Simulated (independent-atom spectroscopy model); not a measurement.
**X-ray reflectivity of Zr / Si**

Model calculation of the specular X-ray reflectivity by Parratt recursion with Névot-Croce roughness and Henke factors; no beam divergence or background; θ is the grazing angle of incidence, not 2θ. Photon energy 8047.8 eV; layers from the top.

| layer | density (g/cm³) | thickness (nm) | roughness of its top (nm) |
| --- | --- | --- | --- |
| Zr | 6.45 | 7.54 | 0.61 |
| Si | 2.33 | substrate | 0.95 |

(θ (°), log₁₀ R): (0.100, -0.02), (0.150, -0.03), (0.200, -0.04), (0.250, -0.16), (0.300, -0.31), (0.350, -0.49), (0.400, -0.72), (0.450, -1.00), (0.500, -1.33), (0.550, -1.74), (0.600, -2.23), (0.650, -2.76), (0.700, -2.97), (0.750, -2.84), (0.800, -2.74), (0.850, -2.73), (0.900, -2.79), (0.950, -2.91), (1.000, -3.08), (1.050, -3.30), (1.100, -3.56), (1.150, -3.84), (1.200, -4.06), (1.250, -4.15), (1.300, -4.14), (1.350, -4.13), (1.400, -4.15), (1.450, -4.21), (1.500, -4.31), (1.550, -4.44), (1.600, -4.60), (1.650, -4.77), (1.700, -4.94), (1.750, -5.09), (1.800, -5.20), (1.850, -5.28), (1.900, -5.34), (1.950, -5.41), (2.000, -5.50), (2.050, -5.60), (2.100, -5.71), (2.150, -5.84), (2.200, -5.97), (2.250, -6.10), (2.300, -6.23), (2.350, -6.34), (2.400, -6.46), (2.450, -6.56), (2.500, -6.67), (2.550, -6.78)

The reflectivity stays below one half from 0.3° on. Away from its ends the grid shows 1 minimum deeper than 0.02 in log₁₀ R, and log₁₀ R is -6.8 at 2.55°.
